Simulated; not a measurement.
TiBr$_{2}$:
```xyz
3
Lattice="3.5024 0.0000 0.0000 -1.7512 3.0332 0.0000 0.0000 0.0000 7.6270" Properties=species:S:1:pos:R:3 pbc="T T T"
Br     0.0000     2.0221     1.6904
Br     1.7512     1.0111     5.9366
Ti     0.0000     0.0000     0.0000
```

Relaxed with PBE. Special points in fractions of this cell's reciprocal vectors: Γ (0.000, 0.000, 0.000); M (0.500, 0.000, 0.000); K (0.333, 0.333, 0.000); A (0.000, 0.000, 0.500); L (0.500, 0.000, 0.500); H (0.333, 0.333, 0.500).

Q: List the band energies nearest the Fermi level at these points for the unnamed program at the PBE level (PAW).

A: In eV from the Fermi level; about four levels below and three above (degenerate sets whole), none deeper than 8.9 eV; points with the same levels are listed once.

```json
[
 {"k": "Γ", "below": "-3.91 -3.91 -2.83 -2.83 -0.44", "above": "0.02 0.02 1.42 1.42"},
 {"k": "M", "below": "-4.92 -4.38 -3.89 -1.05", "above": "1.07 1.25 1.73"},
 {"k": "K", "below": "-6.02 -6.02 -5.36 -4.97 -4.97", "above": "0.48 0.48 0.78"},
 {"k": "A", "below": "-3.91 -3.91 -2.84 -2.84 -0.23", "above": "0.02 0.02 1.44 1.44"},
 {"k": "L", "below": "-4.76 -4.40 -3.86 -1.09", "above": "1.07 1.25 1.70"},
 {"k": "H", "below": "-6.05 -6.05 -5.41 -4.92 -4.92", "above": "0.41 0.41 0.78"}
]
```

Space group P-3m1 (CdI2 type). The workflow started from an entry of the Crystallography Open Database (COD). Its standing as an ambient phase is unchecked. The cell was relaxed with PBE under the symmetry of its start; whether a distortion lowers the energy is not shown. The run is not spin-polarised. A crystal of weakly bound layers computed without a dispersion correction: the cell and the soft elastic constants depend strongly on that. Spin–orbit coupling is left out wherever it is not named.

Potentials: the later of the program's two PAW sets.
